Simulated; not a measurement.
A run. Input:

Input:
```yaml
crystal:
  lattice:
    - [-2.1425834875, 2.1425834875, 3.9238899638]
    - [2.1425834875, -2.1425834875, 3.9238899638]
    - [2.1425834875, 2.1425834875, -3.9238899638]
  atoms:
    - { symbol: Pb, position: [0.0, 0.0, 0.0] }
    - { symbol: F, position: [0.7488757353, 0.7488757353, 0.0] }
    - { symbol: F, position: [0.2511242647, 0.2511242647, 0.0] }
    - { symbol: F, position: [0.5, 0.0, 0.5] }
    - { symbol: F, position: [0.0, 0.5, 0.5] }
kpoints:
  mp_grid: { grid: [9, 9, 9] }
hamiltonian:
  xc: r2scan
  dispersion: d4
  pseudopotentials: { kind: paw }
scf:
  occupations: { method: gaussian, width: 0.01 }
relax:
  f_tol: 0.01
  max_steps: 60
  cell: { stress_tol: 0.015 }
output: { eigenvalues: true }
```

Output (shortened):

```
Pseudopotential: Pb, paw, valence charge 14
Pseudopotential: F, paw, valence charge 7
Functional definition: r2SCAN
Crystal: 5 atoms, lattice volume = 72.053 Å³
Basis set: ecut = 500 eV, 1807 PW (Γ), exchange–correlation on 160×160×160 points (64 copies of the dense FFT grid, shifted against one another)
Bands: 26, of which v1, the nominal top of the filled ones, is band 21 counted from 1 (20 counted from 0)
Symmetry: 16 space group operations
Space group: I4/mmm (ITA 139), of the structure as read, at distance tolerance 4.2e-5 Å
k-points: 75 of 729
SCF iter   1: F=—  HF=-15158.682253 eV  |F-HF|=—  |Δ(HF+E_count)|=         —  Δρ=1.16e-2  dr2=7.25e-2  dr2_τ=1.31e-1  ethr=1.77e-3  ⟨swp⟩=6.9  Hψ=9696  notcnv=0
preconditioner: auto → none
SCF iter   2: F=—  HF=-15158.723270 eV  |F-HF|=—  |Δ(HF+E_count)|=   4.10e-2  Δρ=6.72e-3  dr2=1.16e-2  dr2_τ=2.23e-3  ethr=1.73e-4  ⟨swp⟩=3.0  Hψ=4697  notcnv=0  defer=75
SCF iter   3: F=—  HF=-15158.722088 eV  |F-HF|=—  |Δ(HF+E_count)|=   1.18e-3  Δρ=2.63e-3  dr2=3.72e-3  dr2_τ=3.54e-4  ethr=2.76e-5  ⟨swp⟩=3.0  Hψ=3877  notcnv=0  defer=75
SCF iter   4: F=—  HF=-15158.721569 eV  |F-HF|=—  |Δ(HF+E_count)|=   5.19e-4  Δρ=1.29e-3  dr2=7.98e-4  dr2_τ=8.32e-5  ethr=8.85e-6  ⟨swp⟩=3.0  Hψ=3101  notcnv=0  defer=75
SCF iter   5: F=—  HF=-15158.721394 eV  |F-HF|=—  |Δ(HF+E_count)|=   1.75e-4  Δρ=2.37e-4  dr2=1.18e-5  dr2_τ=3.24e-6  ethr=1.90e-6  ⟨swp⟩=2.0  Hψ=2932  notcnv=0  defer=75
SCF iter   6: F=—  HF=-15158.721390 eV  |F-HF|=—  |Δ(HF+E_count)|=   3.58e-6  Δρ=6.10e-5  dr2=7.60e-7  dr2_τ=2.23e-7  ethr=2.80e-8  ⟨swp⟩=2.0  Hψ=3384  notcnv=0  defer=75
SCF iter   7: F=-15158.721391 eV  HF=-15158.721391 eV  |F-HF|=8.57e-9  |Δ(HF+E_count)|=   5.21e-7  Δρ=8.99e-6  dr2=1.48e-8  dr2_τ=3.11e-9  ethr=2.38e-10  ⟨swp⟩=10.4  Hψ=10122  notcnv=0
SCF 1 converged in 7 iterations: F = -15158.721391 eV  dr2 = 1.48e-8
relax step   1: F+E_penalty+E_count = -15158.72139080 eV  Δ(F+E_penalty+E_count) = +0.000e0 eV  max|allowed force component| = 8.040e-4 eV/Å  Δτ_max = 0.0000 Å  P = +0.011 GPa  Ω = 72.053 Å³  (7 SCF iters, dr2 threshold 1.00e-7 eV, accepted)
Crystal: 5 atoms, lattice volume = 72.053 Å³
iter 1 solved again at ethr=7.09e-8 eV; its pass at ethr=3.10e-3 eV (dr2=2.98e-5 eV) is discarded
SCF iter   1: F=—  HF=-15158.721392 eV  |F-HF|=—  |Δ(HF+E_count)|=         —  Δρ=9.11e-6  dr2=1.52e-8  dr2_τ=3.09e-9  ethr=7.09e-8  ⟨swp⟩=3.4  Hψ=15653  notcnv=0
preconditioner: auto → none
SCF iter   2: F=—  HF=-15158.721391 eV  |F-HF|=—  |Δ(HF+E_count)|=   9.26e-7  Δρ=4.24e-6  dr2=3.02e-9  dr2_τ=8.99e-10  ethr=3.61e-11  ⟨swp⟩=2.9  Hψ=3697  notcnv=0
SCF iter   3: F=—  HF=-15158.721391 eV  |F-HF|=—  |Δ(HF+E_count)|=   4.13e-9  Δρ=1.77e-6  dr2=1.55e-9  dr2_τ=1.43e-10  ethr=7.20e-12  ⟨swp⟩=2.0  Hψ=3522  notcnv=0
SCF iter   4: F=—  HF=-15158.721391 eV  |F-HF|=—  |Δ(HF+E_count)|=  2.49e-10  Δρ=5.75e-7  dr2=1.02e-10  dr2_τ=1.67e-11  ethr=3.69e-12  ⟨swp⟩=2.0  Hψ=2711  notcnv=0
SCF iter   5: F=-15158.721391 eV  HF=-15158.721391 eV  |F-HF|=1.82e-12  |Δ(HF+E_count)|=  2.36e-11  Δρ=1.32e-7  dr2=3.44e-12  dr2_τ=8.11e-13  ethr=1.00e-12  ⟨swp⟩=5.5  Hψ=9911  notcnv=0
SCF 2 converged in 5 iterations: F = -15158.721391 eV  dr2 = 3.44e-12
relax step   2: F+E_penalty+E_count = -15158.72139080 eV  Δ(F+E_penalty+E_count) = -2.379e-9 eV  max|allowed force component| = 8.534e-4 eV/Å  Δτ_max = 0.0000 Å  P = +0.011 GPa  Ω = 72.053 Å³  stress off target by 1.10e-2 GPa  SCF on the basis re-selected at …
basis re-selected at this cell: Δ(F+E_penalty+E_count) = -2.379e-9 eV, ΔP = +0.000 GPa vs the last step
the relaxation is at rest under the 16 symmetry operations that the run kept from its start: a minimum is not shown …
SCF converged after 5 iterations
Stability not checked: this state was not tested for a lower state beside it, because too few of the mixer's solves of this state at the end of the SCF gave a …
Free energy (F): -15158.721391 eV
Harris-Foulkes:  -15158.721391 eV  (|F-HF|=1.82e-12)
Internal energy: -15158.721391 eV  (E = F + TS)
E sigma→0 (E₀):  -15158.721391 eV
Fermi energy:    2.582236 eV
--- Per-component energies (eV) ---
  E_band       = -299.769840
  E_kinetic    = 1119.550169
  E_local      = -3632.012325  (includes V_loc(G=0)·N_el)
  E_nonlocal   = 649.831275
  E_hartree    = 1381.400787
  E_xc         = -516.044368
  E_vxc        = -597.396431  (∫ρ·V_xc dr)
  E_paw        = -11262.245882  (= ΣΔE_a)
  E_vpaw       = -646.395074  (= ΣTr[D̂ρ^β])
  E_aug_tail   = 0.003978  (compensation charges beyond the density's cutoff)
  E_vtau       = 43.846976  (kinetic-family band-sum trace: ∫τ·v_τ [+ j·A + Jᵃ·Aᵃ] dr)
  E_ewald      = -2899.791548
  E_disp       = -0.253413  (pairwise vdW)
  E_core_change = 0.839936  (= ΣΔE_core)
  E_smearing   =  0.000000  (= −TS)
  E_closure    =  0.000000  (closes the sum)
  Σ components = -15158.721391   (vs F -15158.721391, Δ=0.00e0)
  [band-id]    e_kinetic+e_local+e_nonlocal+2·e_hartree+e_vxc+e_vpaw+e_augmentation_tail+e_vtau = -299.769857   (vs E_band -299.769840, Δ=-1.71e-5)
--- Forces (eV/Å), atoms counted from 1 ---
  atom   1  Pb     0.00000000     0.00000000     0.00000000
  atom   2  F      0.00000000     0.00000000     0.00085336
  atom   3  F      0.00000000     0.00000000    -0.00085336
  atom   4  F      0.00000000     0.00000000     0.00000000
  atom   5  F      0.00000000     0.00000000     0.00000000
  max |Σ_I F_I| component: 4.34e-19 eV/Å
--- Stress (GPa, compression-positive) ---
        0.011027       0.000000       0.000000
        0.000000       0.011027       0.000000
        0.000000       0.000000       0.010667
  P = ⅓ Tr σ = 0.0109 GPa (0.109 kbar)
--- Band table (eV; the first three rows and the last of 75) ---
  k-point 0: bands = ["-20.7878", "-20.5236", "-20.2607", "-19.6207", "-12.9752", "-12.9597", "-12.9597", "-12.2924", "-12.2260", "-2.6265", "-2.6265", "-2.2094", "-1.7666", "-0.0138", "-0.0138", "0.0425", "0.3595", "0.3595", "0.5435", "1.0400", "1.0400", …
  k-point 1: bands = ["-20.7410", "-20.4969", "-20.2527", "-19.6324", "-12.9828", "-12.9640", "-12.9615", "-12.3887", "-12.3433", "-3.6978", "-2.3168", "-1.6928", "-1.1176", "-0.1373", "-0.0926", "0.0460", "0.4472", "0.5231", "0.5317", "0.8777", "1.0421", …
  k-point 2: bands = ["-20.6167", "-20.4271", "-20.2347", "-19.6620", "-13.0025", "-12.9750", "-12.9661", "-12.7763", "-12.4796", "-4.7452", "-1.5223", "-1.4929", "-0.3858", "-0.2838", "-0.0997", "0.2040", "0.4354", "0.5675", "0.7020", "0.7613", "1.0417", …
  k-point 74: bands = ["-20.6561", "-20.5150", "-20.1764", "-19.8244", "-12.9778", "-12.9508", "-12.9468", "-12.3699", "-12.2752", "-3.4311", "-2.7731", "-1.8981", "-0.9138", "-0.3343", "-0.1675", "-0.0788", "0.1958", "0.5871", "0.6181", "1.1083", "1.1398", …
--- Relaxed structure (1 steps of the walk, 1 accepted, 1 SCFs on fresh bases) ---
  F+E_penalty+E_count = -15158.72139080 eV   max|allowed force component| = 8.534e-4 eV/Å   (the final SCF, on the basis selected at the relaxed cell)
  cell:  # Å, volume = 72.0530 Å³
    - [-2.1425834875, 2.1425834875, 3.9238899638]
    - [2.1425834875, -2.1425834875, 3.9238899638]
    - [2.1425834875, 2.1425834875, -3.9238899638]
  atoms:
    - { symbol: Pb, position: [0.0, 0.0, 0.0] }
    - { symbol: F, position: [0.7488757353, 0.7488757353, 0.0] }
    - { symbol: F, position: [0.2511242647, 0.2511242647, 0.0] }
    - { symbol: F, position: [0.5, 0.0, 0.5] }
    - { symbol: F, position: [0.0, 0.5, 0.5] }
```

Cost: about 50 core-seconds (a rough figure) on shared cores.

The workflow started from a Materials Project entry (that database holds measured and hypothetical structures alike); the Crystallography Open Database files this formula in space group No. 139, but the cells were not matched. Its standing as an ambient phase is unchecked. The r²SCAN+D4 relaxation kept the symmetry of its start; whether a distortion lowers the energy is not shown. Spin–orbit coupling is left out wherever it is not named.

Potentials: the later of the program's two PAW sets.

The program is a plane-wave DFT code.
